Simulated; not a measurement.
SiC:
```
SiC
1.0
    0.00000     2.01667     2.01667
    2.01667     0.00000     2.01667
    2.01667     2.01667     0.00000
Si C
1 1
Direct
  0.00000   0.00000   0.00000
  0.50000   0.50000   0.50000
```

Relaxed with PBEsol. Special points in fractions of this cell's reciprocal vectors: Γ (0.000, 0.000, 0.000); X (0.500, 0.000, 0.500); U (0.625, 0.250, 0.625); K (0.375, 0.375, 0.750); L (0.500, 0.500, 0.500); W (0.500, 0.250, 0.750).

List the band energies nearest the Fermi level at these points for DFT-PBEsol with PAW potentials.

In eV from the Fermi level; about four levels below and three above (degenerate sets whole), none deeper than 8.9 eV; … stands for higher levels left out; points with the same levels are listed once.

```
k              below           above
-  -----------------  --------------
Γ                  –  0.05 0.05 0.05
X  -4.32 -4.32 -0.81          2.41 …
U        -8.44 -3.49     1.25 7.52 …
L        -1.03 -1.03     5.32 5.32 …
W  -8.00 -8.00 -7.13     4.75 8.04 …
```

Space group Fm-3m (rock salt). This is a known high-pressure phase of the composition, computed here at zero pressure and temperature. The cell was relaxed with PBEsol under the symmetry of its start; its stability against distortions is not shown here. Its formation energy is positive at this level, so the cell may be metastable or incomplete.

Potentials: the earlier of the program's two PAW sets. The files were generated under PBE; for other functionals the program regenerates the frozen cores, and for LDA and PBEsol the local potential too.
